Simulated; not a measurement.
## NiO: computed property card

NiO:
```yaml
crystal:
  lattice:
    - [1.47458, 0.85135, 4.79581]
    - [-1.47458, 0.85135, 4.79581]
    - [0.00000, -1.70270, 4.79581]
  atoms:
    - { symbol: Ni, position: [0.00000, 0.00000, 0.00000] }
    - { symbol: O, position: [0.75000, 0.75000, 0.75000] }
    - { symbol: Ni, position: [0.50000, 0.50000, 0.50000] }
    - { symbol: O, position: [0.25000, 0.25000, 0.25000] }
```
The run is spin-polarised; directions of the spins, atom by atom: ↑ 0 ↓ 0.

Space group R-3m (No. 166), nearly rock salt; conventional cell a = 2.949 Å, b = 2.949 Å, c = 7.194 Å, α = 90.00°, β = 90.00°, γ = 120.00°.

Method: DFT-r²SCAN with PAW potentials. The cell and atoms are relaxed at this level. Other levels are named where they apply.

### Cell and energy

```yaml
volume_per_atom: 9.03 Å³
density: 6.87 g/cm³
Formation energy from the elements (no fitted shifts): -1.15 eV/atom
```

### Electronic structure

```yaml
band_gap: 2.39 eV (indirect)
valence_band_maximum: off the standard path, at k = (0.198, 0.349, 0.349) in fractions of the reciprocal vectors
conduction_band_minimum: off the standard path, at k = (0.266, 0.266, 0.479) in fractions of the reciprocal vectors
direct_gap_at_the_conduction_band_minimum: 2.61 eV
```

### Magnetism

```yaml
magnetic_order: antiferromagnetic
net_moment: 0.00 μB per atom
```

The cell lies within 0.08 Å of space group Fm-3m (rock salt), so the lower symmetry may be a remainder of the relaxation or due to the spin order. Symmetry was held in the r²SCAN relaxation, as lowered by the spin order. Magnetic state: antiferromagnetic, chosen from 3 collinear starts compared on coarse meshes (ties went to the first, and starts can fall back to one state), not a proven ground state. Textbook magnetic order: antiferromagnetic. Other orbital occupations within this spin state were not tried. No Hubbard U is applied. Point labels and valley counts follow the cell and symmetry of the run, lower than the named group. The references are the lowest solids computed at this level, not always the standard phases (solids in place of the gases).

Potentials: the earlier of the program's two PAW sets. The files were generated under PBE; for other functionals the program regenerates the frozen cores, and for LDA and PBEsol the local potential too.
